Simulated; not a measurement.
An unnamed-code run. Input:

Unnamed-code input:
```yaml
crystal:
  lattice:
    - [5.62339, 0.0, 0.0]
    - [0.0, 5.62339, 0.0]
    - [0.0, 0.0, 5.62339]
  atoms:
    - { symbol: Si, position: [0.0, 0.0, 0.0] }
    - { symbol: Si, position: [0.5, 0.5, 0.5] }
    - { symbol: C, position: [0.187885, 0.187885, 0.187885] }
    - { symbol: C, position: [0.312115, 0.312115, 0.312115] }
    - { symbol: C, position: [0.187885, 0.812115, 0.812115] }
    - { symbol: C, position: [0.312115, 0.687885, 0.687885] }
    - { symbol: C, position: [0.812115, 0.187885, 0.812115] }
    - { symbol: C, position: [0.687885, 0.312115, 0.687885] }
    - { symbol: C, position: [0.812115, 0.812115, 0.187885] }
    - { symbol: C, position: [0.687885, 0.687885, 0.312115] }
kpoints:
  mp_grid: { grid: [4, 4, 4] }
basis: { xc_grid: 2 }
hamiltonian:
  xc: pbe
  pseudopotentials: { paw: { folder: ./paw }, kind: paw }
scf:
  occupations: { method: gaussian, width: 0.05 }
relax:
  f_tol: 0.02
  max_steps: 150
  cell: {}
output: { eigenvalues: true }
```

Output (shortened):

```
Relaxation: its limit of steps is 150 (relax.max_steps)
Pseudopotentials: kind: paw
Pseudopotential: Si, paw, valence charge 4
Pseudopotential: C, paw, valence charge 4
Functional definition: PBE
Crystal: 10 atoms, lattice volume = 177.826 Å³
Basis set: ecut = 420 eV, 3431 PW (Γ), exchange–correlation on 80×80×80 points (8 copies of the dense FFT grid, shifted against one another)
Bands: 30, of which v1, the nominal top of the filled ones, is band 20 counted from 1 (19 counted from 0)
Symmetry: 48 space group operations
Space group: Pn-3m (ITA 224), of the structure as read, at distance tolerance 5.6e-5 Å
k-points: 10 of 64
Initial density: superposition of atomic densities (chi_scale 0.1, normalization cell, long waves kept (reshape's long-wave potential 0.01 eV rms))
Initial wavefunctions: pseudopotential atomic-orbital guess
Eigensolver: davidson
Functional: x = pbe(κ = 0.804, μ = 0.2195149727645171), c = pbe(β = 0.06672455060314922)
all-band conjugate gradients solve this SCF's bands
SCF 1 converged in 9 iterations: F = -3270.877677 eV  dr2 = 1.31e-9
relax step   1: F+E_penalty+E_count = -3270.87767729 eV  Δ(F+E_penalty+E_count) = +0.000e0 eV  max|allowed force component| = 8.144e-1 eV/Å  Δτ_max = 0.0000 Å  P = +1.758 GPa  Ω = 177.826 Å³  (9 SCF iters, dr2 threshold 1.00e-7 eV, accepted)
density extrapolation: transplant  |δρ|_rms = 7.623e-2 e/Å³  SAD shift = 3.894e-3 e/Å³
Crystal: 10 atoms, lattice volume = 178.941 Å³
Initial density: handed on by an earlier stage of this run
Initial wavefunctions: those handed on with the density
SCF 2 converged in 5 iterations: F = -3270.915409 eV  dr2 = 3.58e-7
relax step   2: F+E_penalty+E_count = -3270.91540877 eV  Δ(F+E_penalty+E_count) = -3.773e-2 eV  max|allowed force component| = 6.894e-2 eV/Å  Δτ_max = 0.0054 Å  P = +0.025 GPa  Ω = 178.941 Å³  energy of the carried Pulay correction = -1.008e-3 eV  (5 SCF …
density extrapolation: transplant  |δρ|_rms = 7.451e-2 e/Å³  SAD shift = 3.263e-4 e/Å³
Crystal: 10 atoms, lattice volume = 178.892 Å³
SCF 3 converged in 3 iterations: F = -3270.915753 eV  dr2 = 1.96e-7
relax step   3: F+E_penalty+E_count = -3270.91575271 eV  Δ(F+E_penalty+E_count) = -3.439e-4 eV  max|allowed force component| = 6.576e-3 eV/Å  Δτ_max = 0.0006 Å  P = -0.036 GPa  Ω = 178.892 Å³  energy of the carried Pulay correction = -9.639e-4 eV  (3 SCF …
Crystal: 10 atoms, lattice volume = 178.892 Å³
Initial wavefunctions: pseudopotential atomic-orbital guess (no wavefunctions were taken with the density)
SCF 4 converged in 5 iterations: F = -3270.916904 eV  dr2 = 4.18e-11
relax step   4: F+E_penalty+E_count = -3270.91690356 eV  Δ(F+E_penalty+E_count) = -1.151e-3 eV  max|allowed force component| = 6.512e-3 eV/Å  Δτ_max = 0.0000 Å  P = -0.028 GPa  Ω = 178.892 Å³  stress off target by 2.75e-2 GPa  SCF on the basis re-selected at …
SCF converged after 5 iterations
Stability not checked: this state was not tested for a lower state beside it, because too few of the mixer's solves of this state at the end of the SCF gave a …
Free energy (F): -3270.916904 eV
Harris-Foulkes:  -3270.916904 eV  (|F-HF|=9.09e-13)
Internal energy: -3270.916904 eV  (E = F + TS)
E sigma→0 (E₀):  -3270.916904 eV
Fermi energy:    1.514980 eV
--- Per-component energies (eV) ---
  E_band       = -207.930152
  E_kinetic    = 763.356431
  E_local      = -1642.897681  (includes V_loc(G=0)·N_el)
  E_nonlocal   = 239.985408
  E_hartree    = 520.524238
  E_xc         = -478.323318
  E_vxc        = -543.617245  (∫ρ·V_xc dr)
  E_paw        = -1823.947143  (= ΣΔE_a)
  E_vpaw       = -65.805839  (= ΣTr[D̂ρ^β])
  E_aug_tail   = 0.000215  (compensation charges beyond the density's cutoff)
  E_ewald      = -849.615054
  E_smearing   =  0.000000  (= −TS)
  E_closure    =  0.000000  (closes the sum)
  Σ components = -3270.916904   (vs F -3270.916904, Δ=0.00e0)
--- Forces (eV/Å), atoms counted from 1 ---
  atom   1  Si     0.00000000     0.00000000     0.00000000
  atom   2  Si     0.00000000     0.00000000     0.00000000
  atom   3  C     -0.00651155    -0.00651155    -0.00651155
  atom   4  C      0.00651155     0.00651155     0.00651155
  atom   5  C     -0.00651155     0.00651155     0.00651155
  atom   6  C      0.00651155    -0.00651155    -0.00651155
  atom   7  C      0.00651155    -0.00651155     0.00651155
  atom   8  C     -0.00651155     0.00651155    -0.00651155
  atom   9  C      0.00651155     0.00651155    -0.00651155
  atom  10  C     -0.00651155    -0.00651155     0.00651155
  max |Σ_I F_I| component: 1.39e-17 eV/Å
--- Stress (GPa, compression-positive) ---
       -0.027515       0.000000       0.000000
        0.000000      -0.027515       0.000000
        0.000000       0.000000      -0.027515
  P = ⅓ Tr σ = -0.0275 GPa (-0.275 kbar)
  The stress holds the Pulay correction. Without it, at fixed plane waves, as pw.x and ABINIT print it: P = -0.1696 GPa
  The stress includes an estimate of the error left by incomplete SCF convergence (largest component 0.0000 GPa).
--- Band table (eV; the first three rows and the last of 10) ---
  k-point 0: bands = ["-12.9856", "-12.0460", "-12.0460", "-12.0460", "-10.0324", "-7.7358", "-5.8100", "-5.8100", "-5.8100", "-3.6989", "-3.6989", "-3.6989", "-1.9349", "-1.9349", "-0.9332", "-0.9332", "-0.9332", "-0.5372", "-0.5372", "-0.5372", "3.2993", …
  k-point 1: bands = ["-12.8829", "-12.2420", "-12.0442", "-12.0442", "-9.7216", "-8.2024", "-5.8078", "-5.8078", "-5.3702", "-3.9934", "-3.7444", "-3.7444", "-1.7780", "-1.7159", "-1.0584", "-0.8602", "-0.8602", "-0.8132", "-0.5972", "-0.5972", "3.4337", …
  k-point 2: bands = ["-12.6019", "-12.6019", "-12.0423", "-12.0423", "-9.0151", "-9.0151", "-5.8057", "-5.8057", "-4.6293", "-4.6293", "-3.7875", "-3.7875", "-1.3519", "-1.3519", "-1.3494", "-1.3494", "-0.7730", "-0.7730", "-0.6712", "-0.6712", "3.8170", …
  k-point 9: bands = ["-12.7857", "-12.1057", "-12.1057", "-12.1057", "-10.1017", "-7.7156", "-5.9062", "-5.9062", "-5.9062", "-3.6776", "-3.6776", "-3.6776", "-1.7575", "-1.7575", "-1.7575", "-1.0205", "-1.0205", "-0.2694", "-0.2694", "-0.2694", "3.9994", …
  band table: 30 of 30 bands, residual norms ≤ 1.0e-3 eV
--- Relaxed structure (3 steps of the walk, 3 accepted, 1 SCFs on fresh bases) ---
  F+E_penalty+E_count = -3270.91690356 eV   max|allowed force component| = 6.512e-3 eV/Å   (the final SCF, on the basis selected at the relaxed cell)
to start a new deck from the relaxed geometry:
  cell:  # Å, volume = 178.8919 Å³
    - [5.634606145499736, 0.0, 0.0]
    - [0.0, 5.634606145499736, 0.0]
    - [0.0, 0.0, 5.634606145499736]
  atoms:
    - { symbol: Si, position: [0.0, 0.0, 0.0] }
    - { symbol: Si, position: [0.49999999999999994, 0.49999999999999994, 0.49999999999999994] }
    - { symbol: C, position: [0.18727501185265347, 0.18727501185265347, 0.18727501185265347] }
    - { symbol: C, position: [0.31272498814734645, 0.31272498814734645, 0.31272498814734645] }
    - { symbol: C, position: [0.18727501185265347, 0.8127249881473465, 0.8127249881473465] }
    - { symbol: C, position: [0.31272498814734645, 0.6872750118526535, 0.6872750118526535] }
    - { symbol: C, position: [0.8127249881473465, 0.18727501185265347, 0.8127249881473465] }
    - { symbol: C, position: [0.6872750118526535, 0.31272498814734645, 0.6872750118526535] }
    - { symbol: C, position: [0.8127249881473465, 0.8127249881473465, 0.18727501185265347] }
    - { symbol: C, position: [0.6872750118526535, 0.6872750118526535, 0.31272498814734645] }
```

Cost: very roughly 26 core-seconds on shared cores.

The start of the workflow was typed in or built on a structure type; neither database checked (COD, Materials Project) lists it. Whether it is the stable phase at ambient conditions was not checked. Symmetry was held in the PBE relaxation; its stability against distortions is not shown here. Its formation energy is positive at this level, so the cell may be metastable or incomplete.

Potentials: the earlier of the program's two PAW sets.

The unnamed code is a plane-wave DFT program.
